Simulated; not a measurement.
CsPbCl$_{3}$:
```yaml
crystal:
  lattice:
    - [5.67138, 0.00000, 0.00000]
    - [0.00000, 5.67138, 0.00000]
    - [0.00000, 0.00000, 5.67138]
  atoms:
    - { symbol: Cs, position: [0.00000, 0.00000, 0.00000] }
    - { symbol: Pb, position: [0.50000, 0.50000, 0.50000] }
    - { symbol: Cl, position: [0.00000, 0.50000, 0.50000] }
    - { symbol: Cl, position: [0.50000, 0.50000, 0.00000] }
    - { symbol: Cl, position: [0.50000, 0.00000, 0.50000] }
```

Relaxed with r²SCAN.

Q: Give charges and volumes of the independent atoms from Bader basins, plane-wave PAW r²SCAN.

A: 

```
atom  Bader charge (e)  Bader volume (Å³)
----  ----------------  -----------------
Cs1              +0.91               44.3
Pb2              +1.32               23.1
Cl3              -0.74               37.3
```

Space group Pm-3m (cubic perovskite). This is a known high-temperature phase of the composition, computed here at zero pressure and temperature. The r²SCAN relaxation kept the symmetry of its start; its stability against distortions is not shown here. Scalar-relativistic: spin–orbit coupling is off unless named, which matters more the heavier the elements.

Potentials: the later of the program's two PAW sets.
